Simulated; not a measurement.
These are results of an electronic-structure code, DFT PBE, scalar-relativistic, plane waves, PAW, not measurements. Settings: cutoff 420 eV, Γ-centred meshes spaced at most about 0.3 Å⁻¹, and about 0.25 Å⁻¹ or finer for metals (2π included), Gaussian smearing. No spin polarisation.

Energies over the elements count from the elements' standard structures at the same level, with no fitted energy shifts.

Temperature and zero-point effects are left out.

The competitors are the elements and 5 reference phases of this chemical system (from databases or known types: Y2Al, Y3Al2, YAl, YAl2, YAl3), relaxed at the same level; other known phases may be missing.

Task: Propose a crystal containing Y and Al that lies within 0.1 eV/atom of the hull of database phases or under it, and is metallic.

Result: Y2Al, space group C2/m (No. 12), at -0.244 eV/atom against the elements, with no gap on its mesh. Y on its first site has 4 Al at 3.12–3.16 Å, 5 Y at 3.54–3.66 Å and 6 Y at 3.92–4.08 Å; Y on its second site is surrounded by 4 Al at 3.12–3.16 Å, 5 Y at 3.53–3.66 Å and 6 Y at 3.92–4.08 Å; around Al lie 1 Al at 2.78 Å, 8 Y at 3.12–3.16 Å and 1 Al at 3.64 Å.

```
Y Al
1.0
     5.12119   -3.21192    0.00000
     5.12119    3.21192    0.00000
    -5.06629    0.00000    5.13399
Y Al
4 2
Direct
  0.68359 0.68359 0.52266
  0.16181 0.16181 0.84320
  0.83819 0.83819 0.15680
  0.31641 0.31641 0.47734
  0.28337 0.71663 0.00000
  0.71663 0.28337 0.00000
```

The lowest competing phase:

```csv
phase,space group,source,share of atoms,ΔE_f (eV/atom)
Y2Al,Pnma (No. 62),Materials Project,1.0000,-0.318
```

The candidate lies 74 meV/atom above it (75 meV/atom from unrounded values). The candidate matches no cell in the subsets of the Crystallography Open Database and the Materials Project at hand. It is metastable at best. Whether it is a true minimum wasn't tested by phonons. Other answers may fit too; this one was computed.
